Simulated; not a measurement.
PRu:
```cif
data_P4Ru4
_chemical_formula_sum 'P4 Ru4'
_space_group_name_H-M_alt 'Pnma'
_space_group_IT_number 62
_space_group_name_Hall '-P 2ac 2n'
_cell_length_a 5.48824
_cell_length_b 3.11936
_cell_length_c 6.14443
_cell_angle_alpha 90.000
_cell_angle_beta 90.000
_cell_angle_gamma 90.000
loop_
_space_group_symop_operation_xyz
  'x, y, z'
  '-x, -y, -z'
  '-x+1/2, -y, z+1/2'
  'x+1/2, y, -z+1/2'
  'x+1/2, -y+1/2, -z+1/2'
  '-x+1/2, y+1/2, z+1/2'
  '-x, y+1/2, -z'
  'x, -y+1/2, z'
loop_
_atom_site_label
_atom_site_type_symbol
_atom_site_symmetry_multiplicity
_atom_site_Wyckoff_symbol
_atom_site_fract_x
_atom_site_fract_y
_atom_site_fract_z
_atom_site_occupancy
P1 P 4 c 0.18996 0.25000 0.43650 1
Ru1 Ru 4 c 0.00393 0.75000 0.20525 1
```

Relaxed with PBEsol.

Decompose the optical modes at the zone centre into irreducible representations, and say which are infrared and Raman allowed.

Point group mmm: Γ_opt = 4Ag + 2Au + 2B1g + 3B1u + 4B2g + B2u + 2B3g + 3B3u. Infrared: B1u, B2u, B3u. Raman: Ag, B1g, B2g, B3g.

Assign frequencies (DFPT, DFT-PBEsol with PAW potentials).

Ag 88, B3u 101, Au 110, B1g 133, B3g 152, B1u 214, Ag 220, B2g 239, B3u 265, B2g 290, B2u 304, Ag 308, B1g 311, B1u 312, Au 314, B3g 333, B2g 340, Ag 375, B1u 384, B2g 428, B3u 432 cm⁻¹.

Subscripts of B labels follow the axes of the standard setting.

The first step of the workflow began from a Materials Project structure, measured or hypothetical; the Crystallography Open Database copy checked does not list it. Its standing as an ambient phase is unchecked. The cell was relaxed with PBEsol under the symmetry of its start; whether a distortion lowers the energy is not shown. No spin polarisation was allowed. As this level gives no gap, phonon frequencies hold no LO–TO term and depend on the k-mesh and smearing (Fermi–Dirac, 0.1 eV here).

Potentials: the later of the program's two PAW sets.
